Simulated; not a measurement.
LiF (zinc blende, F-43m) under volume change, the unnamed program at the PBE level (PAW), scaled uniformly.

```
V (Å³/atom)  E − E(relaxed) (meV/atom)  P (GPa)  gap on the k-mesh (eV)
-----------  -------------------------  -------  ----------------------
9.452                                …        …                       …
9.764                              6.7     3.64                    7.99
10.076                             1.6     1.68                    7.82
10.387                             0.0     0.00                    7.66
10.699                             1.4    -1.44                    7.50
11.011                             5.4    -2.67                    7.36
11.322                               …        …                       …
```

### Question
Fill in the missing entries.

### Answer

- 9.452, E − E(relaxed) (meV/atom): 16.0
- 9.452, P (GPa): 5.93
- 9.452, gap on the k-mesh (eV): 8.18
- 11.322, E − E(relaxed) (meV/atom): 11.7
- 11.322, P (GPa): -3.73
- 11.322, gap on the k-mesh (eV): 7.22

### Question
What does a third-order Birch–Murnaghan fit give for V₀, B₀ and B′?

### Answer
V₀ = 10.39 Å³/atom, B₀ = 51.7 GPa, B′ = 4.1.

### Question
How does the gap respond to pressure near equilibrium?

### Answer
dE_g/d ln V ≈ -5.3 eV, so dE_g/dP = −(dE_g/d ln V)/B₀ ≈ 100 meV/GPa (for the gap sampled on this mesh).

The start of the workflow was typed in or built on a structure type; neither database checked (COD, Materials Project) lists it. It is not the phase usual at ambient conditions (space group No. 225). The cell was relaxed with PBE under the symmetry of its start; whether a distortion lowers the energy is not shown.

Potentials: the earlier of the program's two PAW sets.
